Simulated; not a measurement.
TiAl (CsCl type, Pm-3m) at seven volumes, plane-wave PAW PBEsol, scaled uniformly. One row is withheld.

| V (Å³/atom) | P (GPa) |
|---|---|
| 14.304 | 13.45 |
| 14.775 | 8.28 |
| 15.247 | ? |
| 15.719 | -0.01 |
| 16.190 | -3.32 |
| 16.662 | -6.17 |
| 17.133 | -8.62 |

Q: Fit the shown pressures and predict the withheld one.

A: P = (3/2)B₀(x^(7/2) − x^(5/2))[1 + (3/4)(B′ − 4)(x − 1)] with x = (V₀/V)^(2/3). Least squares on the six rows gives V₀ = 15.717 Å³/atom, B₀ = 119 GPa, B′ = 3.95. At V = 15.247, x = 1.0204 and P = 3.84 GPa. The run itself gave 3.82 GPa.

The workflow started from a Materials Project entry (that database holds measured and hypothetical structures alike); the Crystallography Open Database copy checked does not list it. With Ti and Al taken as one species the cell has the higher symmetry Im-3m, so it may be an ordered model of a mixed-site phase. It is not the phase usual at ambient conditions (space group No. 123). Symmetry was held in the PBEsol relaxation. At this level the phase is mechanically unstable. The run is not spin-polarised.

Potentials: the earlier of the program's two PAW sets. The files were generated under PBE; for other functionals the program regenerates the frozen cores, and for LDA and PBEsol the local potential too.
